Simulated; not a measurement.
An input:

Input:
```yaml
crystal:
  lattice:
    - [3.2765107521, 0.0, 0.0]
    - [0.0, 4.1213624107, 0.0]
    - [-1.2600159386, 0.0, 5.1614508586]
  atoms:
    - { symbol: Zr, position: [0.3605923782, 0.75, 0.2015595737] }
    - { symbol: Zr, position: [0.6394076218, 0.25, 0.7984404263] }
    - { symbol: Cu, position: [0.0650080284, 0.75, 0.6433657816] }
    - { symbol: Cu, position: [0.9349919716, 0.25, 0.3566342184] }
kpoints:
  mp_grid: { grid: [13, 10, 8] }
hamiltonian:
  xc: r2scan
  pseudopotentials: { kind: paw }
scf:
  occupations: { method: gaussian, width: 0.1 }
relax:
  f_tol: 0.002
  max_steps: 60
  cell: { stress_tol: 0.015 }
output: { eigenvalues: true }
```

How many symmetry operations and irreducible k-points will the run report?

4 operations, 318 of 1040 k-points.

With a cutoff of 500 eV, how many plane waves at Γ?

1783.

It took about 12 core-minutes (a rough figure) on shared server cores.

Space group P2_1/m. The workflow started from a Materials Project entry (that database holds measured and hypothetical structures alike); the Crystallography Open Database copy checked does not list it. Whether it is the stable phase at ambient conditions was not checked. Symmetry was held in the r²SCAN relaxation; its stability against distortions is not shown here. No spin polarisation was allowed.

Potentials: the later of the program's two PAW sets.

The program is a plane-wave DFT code.
